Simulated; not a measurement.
A starting guess for TiSnS:

```
CELL_PARAMETERS angstrom
      3.87590     0.00000     0.00000
      0.00000     3.87590     0.00000
      0.00000     0.00000     8.85230
ATOMIC_POSITIONS crystal
  Ti 0.00000 0.50000 0.73083
  Ti 0.50000 0.00000 0.26917
  Sn 0.00000 0.00000 0.00000
  Sn 0.50000 0.50000 0.00000
  S  0.50000 0.00000 0.62254
  S  0.00000 0.50000 0.37746
```

Spin-polarised; directions of the starting spins, atom by atom: ↑ ↑ 0 0 0 0.

Problem. What pressure and largest force component does PBE (plane waves, PAW) find here?

Solution. -7.7 GPa and 0.83 eV/Å.

Problem. Cell and atoms are relaxed under the start's symmetry. What changes?

Solution. The volume shrinks by 12.5 % and the energy changes by -201 meV/atom; space group P4/nmm. Structure at the end of this first relaxation, on a coarse k-mesh:
```
CELL_PARAMETERS angstrom
      3.86563     0.00000     0.00000
      0.00000     3.86563     0.00000
      0.00000     0.00000     7.78676
ATOMIC_POSITIONS crystal
  Ti 0.00000 0.50000 0.70337
  Ti 0.50000 0.00000 0.29663
  Sn 0.00000 0.00000 0.00000
  Sn 0.50000 0.50000 0.00000
  S  0.50000 0.00000 0.61770
  S  0.00000 0.50000 0.38230
```

The start of the workflow was typed in or built on a structure type; neither database checked (COD, Materials Project) lists it. Whether it is the stable phase at ambient conditions was not checked. Symmetry was held in the PBE relaxation; whether a distortion lowers the energy is not shown. The workflow began spin-polarised and lost its moments. Scalar-relativistic: spin–orbit coupling is off unless named, which matters more the heavier the elements.

Potentials: the later of the program's two PAW sets.
